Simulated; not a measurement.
A run. Input:

Input:
```yaml
crystal:
  lattice:
    - [4.6918478696, 0.0, 0.0]
    - [-2.3459239348, 4.0632594458, 0.0]
    - [0.0, 0.0, 7.6479729065]
  atoms:
    - { symbol: Ag, position: [0.3333333333, 0.6666666667, 0.0018841061] }
    - { symbol: Ag, position: [0.6666666667, 0.3333333333, 0.5018841061] }
    - { symbol: I, position: [0.3333333333, 0.6666666667, 0.3780158939] }
    - { symbol: I, position: [0.6666666667, 0.3333333333, 0.8780158939] }
kpoints:
  mp_grid: { grid: [7, 7, 4] }
basis: { xc_grid: 2 }
hamiltonian:
  xc: pbe
  pseudopotentials: { paw: { folder: ./paw }, kind: paw }
scf:
  occupations: { method: gaussian, width: 0.01 }
relax:
  f_tol: 0.01
  max_steps: 60
  cell: { stress_tol: 0.004 }
output: { eigenvalues: true }
```

Output (shortened):

```
Pseudopotential: Ag, paw, valence charge 19
Pseudopotential: I, paw, valence charge 17
Functional definition: PBE
Crystal: 4 atoms, lattice volume = 145.802 Å³
Basis set: ecut = 420 eV, 2851 PW (Γ), exchange–correlation on 64×64×108 points (8 copies of the dense FFT grid, shifted against one another)
Bands: 44, of which v1, the nominal top of the filled ones, is band 36 counted from 1 (35 counted from 0)
Symmetry: 12 space group operations
Space group: P63mc (ITA 186), of the structure as read, at distance tolerance 5.3e-5 Å
k-points: 24 of 196 (time reversal used)
SCF iter   1: F=—  HF=-30209.987348 eV  |F-HF|=—  |Δ(HF+E_count)|=         —  Δρ=4.66e-2  dr2=5.02e0  ethr=3.10e-3  ⟨swp⟩=7.8  Hψ=4370  notcnv=0
preconditioner: auto → Resta (q_TF=auto, 2.426 Å⁻¹)
SCF iter   2: F=—  HF=-30208.424020 eV  |F-HF|=—  |Δ(HF+E_count)|=    1.56e0  Δρ=1.30e-2  dr2=3.84e-1  ethr=3.10e-3  ⟨swp⟩=4.0  Hψ=2352  notcnv=0  defer=72
SCF iter   3: F=—  HF=-30208.336305 eV  |F-HF|=—  |Δ(HF+E_count)|=   8.77e-2  Δρ=4.60e-3  dr2=4.24e-2  ethr=5.34e-4  ⟨swp⟩=3.5  Hψ=1748  notcnv=0  defer=73
SCF iter   4: F=—  HF=-30208.342799 eV  |F-HF|=—  |Δ(HF+E_count)|=   6.49e-3  Δρ=1.51e-3  dr2=4.20e-3  ethr=5.89e-5  ⟨swp⟩=3.0  Hψ=1728  notcnv=0  defer=73
SCF iter   5: F=—  HF=-30208.344536 eV  |F-HF|=—  |Δ(HF+E_count)|=   1.74e-3  Δρ=4.89e-4  dr2=7.12e-4  ethr=5.84e-6  ⟨swp⟩=2.2  Hψ=1548  notcnv=0  defer=73
SCF iter   6: F=—  HF=-30208.344671 eV  |F-HF|=—  |Δ(HF+E_count)|=   1.35e-4  Δρ=2.03e-4  dr2=1.40e-4  ethr=9.89e-7  ⟨swp⟩=2.0  Hψ=1774  notcnv=0  defer=73
SCF iter   7: F=—  HF=-30208.344873 eV  |F-HF|=—  |Δ(HF+E_count)|=   2.01e-4  Δρ=5.77e-5  dr2=4.95e-6  ethr=1.94e-7  ⟨swp⟩=2.0  Hψ=1535  notcnv=0  defer=73
SCF iter   8: F=—  HF=-30208.344906 eV  |F-HF|=—  |Δ(HF+E_count)|=   3.30e-5  Δρ=1.17e-5  dr2=2.64e-7  ethr=6.88e-9  ⟨swp⟩=2.0  Hψ=1463  notcnv=0  defer=73
SCF iter   9: F=-30208.344906 eV  HF=-30208.344906 eV  |F-HF|=7.78e-8  |Δ(HF+E_count)|=   8.34e-7  Δρ=2.71e-6  dr2=1.95e-8  ethr=1.39e-10  ⟨swp⟩=13.6  Hψ=5337  notcnv=0
SCF 1 converged in 9 iterations: F = -30208.344906 eV  dr2 = 1.95e-8
relax step   1: F+E_penalty+E_count = -30208.34490646 eV  Δ(F+E_penalty+E_count) = +0.000e0 eV  max|allowed force component| = 5.209e-3 eV/Å  Δτ_max = 0.0000 Å  P = -0.017 GPa  Ω = 145.802 Å³  (9 SCF iters, dr2 threshold 1.00e-7 eV, accepted)
Crystal: 4 atoms, lattice volume = 145.703 Å³
iter 1 solved again at ethr=2.32e-8 eV; its pass at ethr=3.10e-3 eV (dr2=1.67e-5 eV) is discarded
SCF iter   1: F=—  HF=-30208.344960 eV  |F-HF|=—  |Δ(HF+E_count)|=         —  Δρ=1.00e-4  dr2=1.43e-5  ethr=2.32e-8  ⟨swp⟩=4.5  Hψ=5529  notcnv=0
preconditioner: auto → Resta (q_TF=auto, 2.426 Å⁻¹)
SCF iter   2: F=—  HF=-30208.344975 eV  |F-HF|=—  |Δ(HF+E_count)|=   1.52e-5  Δρ=4.43e-5  dr2=2.47e-6  ethr=1.98e-8  ⟨swp⟩=2.4  Hψ=1650  notcnv=0
SCF iter   3: F=—  HF=-30208.344977 eV  |F-HF|=—  |Δ(HF+E_count)|=   2.07e-6  Δρ=1.04e-5  dr2=7.05e-8  ethr=3.44e-9  ⟨swp⟩=2.0  Hψ=1728  notcnv=0
SCF iter   4: F=—  HF=-30208.344978 eV  |F-HF|=—  |Δ(HF+E_count)|=   4.98e-8  Δρ=1.77e-6  dr2=5.48e-9  ethr=9.80e-11  ⟨swp⟩=2.0  Hψ=1494  notcnv=0
SCF iter   5: F=-30208.344978 eV  HF=-30208.344978 eV  |F-HF|=1.51e-9  |Δ(HF+E_count)|=   3.86e-9  Δρ=8.15e-7  dr2=1.47e-9  ethr=2.33e-12  ⟨swp⟩=5.9  Hψ=4252  notcnv=0
SCF 2 converged in 5 iterations: F = -30208.344978 eV  dr2 = 1.47e-9
relax step   2: F+E_penalty+E_count = -30208.34497751 eV  Δ(F+E_penalty+E_count) = -7.105e-5 eV  max|allowed force component| = 3.423e-3 eV/Å  Δτ_max = 0.0017 Å  P = +0.000 GPa  Ω = 145.703 Å³  energy of the carried Pulay correction = +1.985e-5 eV  (5 SCF …
Crystal: 4 atoms, lattice volume = 145.692 Å³
Basis set: ecut = 420 eV, 2839 PW (Γ), exchange–correlation on 64×64×108 points (8 copies of the dense FFT grid, shifted against one another)
iter 1 solved again at ethr=6.20e-8 eV; its pass at ethr=3.10e-3 eV (dr2=4.47e-5 eV) is discarded
SCF iter   1: F=—  HF=-30208.345016 eV  |F-HF|=—  |Δ(HF+E_count)|=         —  Δρ=1.75e-4  dr2=4.19e-5  ethr=6.20e-8  ⟨swp⟩=3.7  Hψ=5265  notcnv=0
preconditioner: auto → Resta (q_TF=auto, 2.426 Å⁻¹)
SCF iter   2: F=—  HF=-30208.345020 eV  |F-HF|=—  |Δ(HF+E_count)|=   4.32e-6  Δρ=7.59e-5  dr2=6.75e-6  ethr=5.81e-8  ⟨swp⟩=2.1  Hψ=1461  notcnv=0
SCF iter   3: F=—  HF=-30208.345011 eV  |F-HF|=—  |Δ(HF+E_count)|=   8.65e-6  Δρ=1.65e-5  dr2=1.89e-7  ethr=9.38e-9  ⟨swp⟩=2.0  Hψ=1725  notcnv=0
SCF iter   4: F=—  HF=-30208.345011 eV  |F-HF|=—  |Δ(HF+E_count)|=   7.67e-8  Δρ=4.43e-6  dr2=2.08e-8  ethr=2.62e-10  ⟨swp⟩=2.0  Hψ=1728  notcnv=0
SCF iter   5: F=—  HF=-30208.345011 eV  |F-HF|=—  |Δ(HF+E_count)|=   1.64e-9  Δρ=1.07e-6  dr2=2.75e-9  ethr=2.89e-11  ⟨swp⟩=2.0  Hψ=1728  notcnv=0
SCF iter   6: F=—  HF=-30208.345011 eV  |F-HF|=—  |Δ(HF+E_count)|=   1.71e-9  Δρ=1.06e-6  dr2=1.27e-9  ethr=3.81e-12  ⟨swp⟩=2.0  Hψ=1872  notcnv=0
SCF iter   7: F=-30208.345011 eV  HF=-30208.345011 eV  |F-HF|=9.82e-11  |Δ(HF+E_count)|=  4.37e-11  Δρ=4.24e-7  dr2=1.87e-10  ethr=1.00e-12  ⟨swp⟩=3.9  Hψ=4582  notcnv=0
SCF 3 converged in 7 iterations: F = -30208.345011 eV  dr2 = 1.87e-10
relax step   3: F+E_penalty+E_count = -30208.34501139 eV  Δ(F+E_penalty+E_count) = -3.389e-5 eV  max|allowed force component| = 6.992e-5 eV/Å  Δτ_max = 0.0031 Å  P = +0.001 GPa  Ω = 145.692 Å³  energy of the carried Pulay correction = +2.216e-5 eV  (7 SCF …
Crystal: 4 atoms, lattice volume = 145.692 Å³
iter 1 solved again at ethr=5.82e-7 eV; its pass at ethr=3.10e-3 eV (dr2=4.19e-4 eV) is discarded
SCF iter   1: F=—  HF=-30208.344398 eV  |F-HF|=—  |Δ(HF+E_count)|=         —  Δρ=7.51e-5  dr2=1.79e-7  ethr=5.82e-7  ⟨swp⟩=4.0  Hψ=7530  notcnv=0
preconditioner: auto → Resta (q_TF=auto, 2.426 Å⁻¹)
SCF iter   2: F=—  HF=-30208.344837 eV  |F-HF|=—  |Δ(HF+E_count)|=   4.39e-4  Δρ=3.80e-5  dr2=4.59e-8  ethr=2.48e-10  ⟨swp⟩=3.0  Hψ=2148  notcnv=0
SCF iter   3: F=—  HF=-30208.344984 eV  |F-HF|=—  |Δ(HF+E_count)|=   1.47e-4  Δρ=3.72e-6  dr2=4.05e-9  ethr=6.37e-11  ⟨swp⟩=2.2  Hψ=1737  notcnv=0
SCF iter   4: F=—  HF=-30208.344985 eV  |F-HF|=—  |Δ(HF+E_count)|=   1.17e-6  Δρ=5.44e-7  dr2=5.03e-10  ethr=5.63e-12  ⟨swp⟩=2.0  Hψ=1728  notcnv=0
SCF iter   5: F=—  HF=-30208.344985 eV  |F-HF|=—  |Δ(HF+E_count)|=   1.04e-8  Δρ=2.15e-7  dr2=6.46e-11  ethr=6.98e-13 (applied; sched 1.00e-12)  ⟨swp⟩=2.0  Hψ=1728  notcnv=0
SCF iter   6: F=—  HF=-30208.344985 eV  |F-HF|=—  |Δ(HF+E_count)|=  3.35e-10  Δρ=8.77e-8  dr2=2.31e-11  ethr=8.97e-14 (applied; sched 1.00e-12)  ⟨swp⟩=2.0  Hψ=1916  notcnv=0
SCF iter   7: F=—  HF=-30208.344985 eV  |F-HF|=—  |Δ(HF+E_count)|=  7.28e-11  Δρ=3.22e-8  dr2=1.80e-12  ethr=3.21e-14 (applied; sched 1.00e-12)  ⟨swp⟩=3.0  Hψ=2062  notcnv=0
SCF iter   8: F=-30208.344985 eV  HF=-30208.344985 eV  |F-HF|=0.00e0  |Δ(HF+E_count)|=    0.00e0  Δρ=1.07e-8  dr2=1.60e-13  ethr=1.00e-12  ⟨swp⟩=3.2  Hψ=4270  notcnv=0
SCF 4 converged in 8 iterations: F = -30208.344985 eV  dr2 = 1.60e-13
relax step   4: F+E_penalty+E_count = -30208.34498502 eV  Δ(F+E_penalty+E_count) = +2.637e-5 eV  max|allowed force component| = 5.073e-5 eV/Å  Δτ_max = 0.0000 Å  P = +0.001 GPa  Ω = 145.692 Å³  stress off target by 1.91e-3 GPa  SCF on the basis re-selected at …
basis re-selected at this cell: Δ(F+E_penalty+E_count) = +2.637e-5 eV, ΔP = +0.000 GPa vs the last step
the relaxation is at rest under the 12 symmetry operations that the run kept from its start: a minimum is not shown …
SCF converged after 8 iterations
Free energy (F): -30208.344985 eV
Harris-Foulkes:  -30208.344985 eV  (|F-HF|=0.00e0)
Internal energy: -30208.344985 eV  (E = F + TS)
E sigma→0 (E₀):  -30208.344985 eV
Fermi energy:    6.627612 eV
--- Per-component energies (eV) ---
  E_band       = -1604.465570
  E_kinetic    = 1254.440525
  E_local      = -11446.221853  (includes V_loc(G=0)·N_el)
  E_nonlocal   = 296.574832
  E_hartree    = 5286.912900
  E_xc         = -530.817959
  E_vxc        = -620.365090  (∫ρ·V_xc dr)
  E_paw        = -17482.012204  (= ΣΔE_a)
  E_vpaw       = -1662.715593  (= ΣTr[D̂ρ^β])
  E_aug_tail   = -0.004189  (compensation charges beyond the density's cutoff)
  E_ewald      = -7587.217039
  E_smearing   =  0.000000  (= −TS)
  E_closure    =  0.000000  (closes the sum)
  Σ components = -30208.344985   (vs F -30208.344985, Δ=0.00e0)
  [band-id]    e_kinetic+e_local+e_nonlocal+2·e_hartree+e_vxc+e_vpaw+e_augmentation_tail = -1604.465566   (vs E_band -1604.465570, Δ=4.18e-6)
--- Forces (eV/Å), atoms counted from 1 ---
  atom   1  Ag     0.00000000     0.00000000    -0.00005072
  atom   2  Ag     0.00000000     0.00000000    -0.00005072
  atom   3  I      0.00000000     0.00000000     0.00005074
  atom   4  I      0.00000000     0.00000000     0.00005074
  max |Σ_I F_I| component: 5.73e-8 eV/Å
--- Stress (GPa, compression-positive) ---
        0.000841       0.000000       0.000000
        0.000000       0.000841       0.000000
        0.000000       0.000000       0.001911
  P = ⅓ Tr σ = 0.0012 GPa (0.012 kbar)
--- Band table (eV; the first three rows and the last of 24) ---
  k-point 0: bands = ["-84.3795", "-84.3795", "-47.8910", "-47.8910", "-47.8910", "-47.8910", "-47.8909", "-47.8908", "-38.6654", "-38.6652", "-38.6644", "-38.6644", "-38.6643", "-38.6643", "-38.6623", "-38.6623", "-38.6622", "-38.6622", "-6.5384", "-6.2931", …
  k-point 1: bands = ["-84.3795", "-84.3795", "-47.8910", "-47.8910", "-47.8910", "-47.8910", "-47.8909", "-47.8908", "-38.6653", "-38.6652", "-38.6644", "-38.6644", "-38.6643", "-38.6643", "-38.6622", "-38.6622", "-38.6622", "-38.6622", "-6.5037", "-6.3303", …
  k-point 2: bands = ["-84.3795", "-84.3795", "-47.8910", "-47.8910", "-47.8910", "-47.8910", "-47.8909", "-47.8909", "-38.6653", "-38.6653", "-38.6644", "-38.6644", "-38.6644", "-38.6644", "-38.6622", "-38.6622", "-38.6622", "-38.6622", "-6.4183", "-6.4183", …
  k-point 23: bands = ["-84.3795", "-84.3795", "-47.8911", "-47.8911", "-47.8910", "-47.8910", "-47.8909", "-47.8909", "-38.6652", "-38.6652", "-38.6645", "-38.6645", "-38.6644", "-38.6644", "-38.6622", "-38.6622", "-38.6622", "-38.6622", "-6.2384", …
--- Relaxed structure (3 steps of the walk, 3 accepted, 1 SCFs on fresh bases) ---
  F+E_penalty+E_count = -30208.34498502 eV   max|allowed force component| = 5.073e-5 eV/Å   (the final SCF, on the basis selected at the relaxed cell)
  cell:  # Å, volume = 145.6916 Å³
    - [4.685540728936245, 0.0, 0.0]
    - [-2.3427703644681226, 4.057797301725445, 0.0]
    - [0.0, 0.0, 7.662745677004196]
  atoms:
    - { symbol: Ag, position: [0.3333333333333333, 0.6666666666666666, 0.002514357215266807] }
    - { symbol: Ag, position: [0.6666666666666666, 0.3333333333333333, 0.5025143572152667] }
    - { symbol: I, position: [0.3333333333333333, 0.6666666666666666, 0.3773856427847332] }
    - { symbol: I, position: [0.6666666666666666, 0.3333333333333333, 0.8773856427847332] }
```

Cost: about 80 core-seconds (a rough figure) on shared cores.

Space group P6_3mc (wurtzite). The PBE relaxation kept the symmetry of its start. No spin polarisation was allowed. Scalar-relativistic: spin–orbit coupling is off unless named, which matters more the heavier the elements.

Potentials: the earlier of the program's two PAW sets.

The program is a plane-wave DFT code.
